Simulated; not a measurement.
The relaxed structure here is a generated cell of VN: the first start was made by placing the elements on the sites of a structure type, and the end was not matched to a known phase here, so it may be hypothetical. Known forms of VN include space group No. 225.

One stationary structure of VN. The numbers are results of PBEsol (plane waves to 420 eV, PAW, scalar-relativistic), not measurements.

```xyz
2
Lattice="2.5136 0.0000 0.0000 0.0000 2.5136 0.0000 0.0000 0.0000 2.5136" Properties=species:S:1:pos:R:3 pbc="T T T"
V      0.0000     0.0000     0.0000
N      1.2568     1.2568     1.2568
```

Problem. Determine the symmetry and give the standard cell with its independent sites.

Solution. Space group Pm-3m (No. 221); a = b = c = 2.5136 Å, α = β = γ = 90.00°

```json
[
 {"atom": "V", "site": "1a", "symmetry": "m-3m", "x": "0.0000", "y": "0.0000", "z": "0.0000"},
 {"atom": "N", "site": "1b", "symmetry": "m-3m", "x": "0.5000", "y": "0.5000", "z": "0.5000"}
]
```

This is the CsCl type.

Problem. Give the shortest distances between elements (the closest pairs, up to four, under 3.6 Å).

Solution. N–V 2.18 Å; V–V 2.51 Å; N–N 2.51 Å.

```json
{
  "volume_per_atom": "7.94 Å³",
  "density": "6.79 g/cm³",
  "band_gap": "zero (metallic)",
  "Density of states at the Fermi level": "about 0.25 states/eV/atom (0.05 eV Fermi–Dirac broadening, 18×18×18 k-mesh)",
  "magnetic_moment": "zero (the starting moments vanished)"
}
```

No spin polarisation in the result: the starting moments vanished.

The run could not lose the symmetry of its start, so the end can be a saddle point.

All atoms sit on sites fixed by symmetry, so only the cell could relax.
